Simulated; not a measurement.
CuI:
```
CELL_PARAMETERS angstrom
      0.00000     3.03946     3.03946
      3.03946     0.00000     3.03946
      3.03946     3.03946     0.00000
ATOMIC_POSITIONS crystal
  Cu 0.00000 0.00000 0.00000
  I  0.25000 0.25000 0.25000
```

Relaxed with PBE.

Problem. Give charges and volumes of the independent atoms from Bader basins, with the unnamed program at the PBE level (PAW).

Solution. 

```csv
atom,Bader charge (e),Bader volume (Å³)
Cu1,+0.31,17.8
I2,-0.31,38.4
```

Space group F-43m (zinc blende). The PBE relaxation kept the symmetry of its start; phonons on a q-mesh show no instability. No spin polarisation was allowed. Scalar-relativistic: spin–orbit coupling is off unless named, which matters more the heavier the elements.

Potentials: the later of the program's two PAW sets.
